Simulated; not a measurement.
CoF2 (nearly rutile, space group No. 102) at seven volumes, PBEsol in a plane-wave PAW code, shape and atoms relaxed at each. One row is withheld.

```tsv
V (Å³/atom)	P (GPa)	gap on the k-mesh (eV)
10.314	13.43	0.11
10.654	?	?
10.994	3.78	0.22
11.334	0.01	0.26
11.674	-3.15	0.29
12.014	-5.79	0.33
12.354	-7.94	0.37
```

Fit the shown pressures and predict the withheld one.

P = (3/2)B₀(x^(7/2) − x^(5/2))[1 + (3/4)(B′ − 4)(x − 1)] with x = (V₀/V)^(2/3). Least squares on the six rows gives V₀ = 11.335 Å³/atom, B₀ = 114 GPa, B′ = 4.76. At V = 10.654, x = 1.0422 and P = 8.19 GPa. The run itself gave 8.21 GPa.

Do the same for the gap.

A parabola in y = ln(V/V₀) gives E_g = 0.26 + (1.4)y + (-2)y² eV; at y = -0.0620 that is 0.17 eV. The run gave 0.17 eV.

Space group P4_2nm (nearly rutile). The workflow started from a Materials Project entry (that database holds measured and hypothetical structures alike); the Crystallography Open Database files this formula in space group No. 136, but the cells were not matched. Whether it is the stable phase at ambient conditions was not checked. The cell lies within 0.08 Å of space group P4_2/mnm (rutile), so the lower symmetry may be a remainder of the relaxation or due to the spin order. Symmetry was held in the PBEsol relaxation, as lowered by the spin order; its stability against distortions is not shown here. The final state is antiferromagnetic with a doubled cell, q = (1 1 1)/2, unlike the measured order of rutile CoF2, in which corner and body-centre Co spins are antiparallel within the ordinary cell. It was chosen from 5 collinear starts compared on coarse meshes (ties went to the first, and starts can fall back to one state), not a proven ground state. No Hubbard U is applied, and the gaps are far too small: real CoF2 is a wide-gap insulator.

Potentials: the later of the program's two PAW sets.
